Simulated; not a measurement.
An input:

Input:
```yaml
crystal:
  lattice:
    - [10.4029784195, 0.0, 0.0]
    - [0.0, 3.4865098019, 0.0]
    - [0.0, 0.0, 3.7717726237]
  atoms:
    - { symbol: Zr, position: [0.8801722796, 0.75, 0.7512357911] }
    - { symbol: Zr, position: [0.1198277204, 0.25, 0.2487642089] }
    - { symbol: Zr, position: [0.6198277204, 0.25, 0.2512357911] }
    - { symbol: Zr, position: [0.3801722796, 0.75, 0.7487642089] }
    - { symbol: O, position: [0.2159469673, 0.75, 0.3870026695] }
    - { symbol: O, position: [0.7840530327, 0.25, 0.6129973305] }
    - { symbol: O, position: [0.2840530327, 0.25, 0.8870026695] }
    - { symbol: O, position: [0.7159469673, 0.75, 0.1129973305] }
    - { symbol: O, position: [0.4725397974, 0.75, 0.2588168169] }
    - { symbol: O, position: [0.5274602026, 0.25, 0.7411831831] }
    - { symbol: O, position: [0.0274602026, 0.25, 0.7588168169] }
    - { symbol: O, position: [0.9725397974, 0.75, 0.2411831831] }
kpoints:
  mp_grid: { grid: [3, 8, 7] }
  band_path:
    path:
      - [[0.0, 0.0, 0.0], [0.5, 0.0, 0.0], [0.5, 0.5, 0.0], [0.0, 0.5, 0.0], [0.0, 0.0, 0.0], [0.0, 0.0, 0.5], [0.5, 0.0, 0.5], [0.5, 0.5, 0.5], [0.0, 0.5, 0.5], [0.0, 0.0, 0.5]]  # Γ-X-S-Y-Γ-Z-U-R-T-Z
      - [[0.5, 0.0, 0.0], [0.5, 0.0, 0.5]]  # X-U
      - [[0.0, 0.5, 0.0], [0.0, 0.5, 0.5]]  # Y-T
      - [[0.5, 0.5, 0.0], [0.5, 0.5, 0.5]]  # S-R
      - [VBM, CBM]
    npoints: 9
hamiltonian:
  xc: r2scan
  pseudopotentials: { kind: paw }
scf:
  n_extra_bands: 24
  convergence: { dr2_threshold: 0.0000000001 }
  occupations: { method: fixed }
checkpoint: { write: static.run }
output:
  forces: true
  stress: true
  eigenvalues: true
  cutoff_correction: 700 eV
  dos:
    e_range: [-15.0, 12.0]
    de: 0.05
    nscf_kmesh: { grid: [4, 12, 11] }
    projected: { site_lists: { cell: [O, Zr] } }
```

Problem. How many symmetry operations and irreducible k-points will the run report?

Solution. 8 operations, 40 of 168 k-points.

Problem. With a cutoff of 500 eV, how many plane waves at Γ?

Solution. 3485.

It took around 7 core-minutes (rough) on shared server cores.

Space group Pnma. The workflow started from a Materials Project entry (that database holds measured and hypothetical structures alike); the Crystallography Open Database copy checked does not list it. It is not the phase usual at ambient conditions (space group No. 14). Symmetry was held in the r²SCAN relaxation; whether a distortion lowers the energy is not shown. The run is not spin-polarised.

Potentials: the later of the program's two PAW sets.

The program is a plane-wave DFT code.
